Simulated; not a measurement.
The relaxed structure here is a generated cell of Ir: the first start was made by placing the elements on the sites of a structure type, and the end was not matched to a known phase here, so it may be hypothetical. Known forms of Ir include space group No. 225.

One stationary structure of Ir. Computed with PBEsol (plane waves to 420 eV, PAW, scalar-relativistic).

```xyz
4
Lattice="2.7097 0.0000 0.0000 -1.3548 2.3467 0.0000 0.0000 0.0000 8.8553" Properties=species:S:1:pos:R:3 pbc="T T T"
Ir     0.0000     0.0000     0.0000
Ir     0.0000     0.0000     4.4276
Ir     0.0000     1.5644     2.2138
Ir     1.3548     0.7822     6.6415
```

Task: Find the space group and the Wyckoff positions (tolerance 0.01 Å).

Result: Space group P6₃/mmc (No. 194); a = b = 2.710 Å, c = 8.855 Å, α = β = 90.00°, γ = 120.00°

```json
[
 {"atom": "Ir", "site": "2a", "symmetry": "-3m.", "x": "0.0000", "y": "0.0000", "z": "0.0000"},
 {"atom": "Ir", "site": "2c", "symmetry": "-6m2", "x": "0.3333", "y": "0.6667", "z": "0.2500"}
]
```

This is the AFLOW prototype A_hP4_194_ac (A3', as in La).

Task: Give the shortest distances between elements (the closest pairs, up to four, under 3.6 Å).

Result: Ir–Ir 2.71 Å.

* **Volume per atom**: 14.08 Å³
* **Density**: 22.67 g/cm³
* **Band gap**: no gap (metallic)
* **Density of states at the Fermi level**: about 1.0 states/eV/atom (0.05 eV Fermi–Dirac broadening, 20×20×6 k-mesh)

No spin polarisation in the result.

The run could not lose the symmetry of its start; a randomly shaken copy of 8 atoms returns to this structure.

All atoms sit on sites fixed by symmetry, so only the cell could relax.
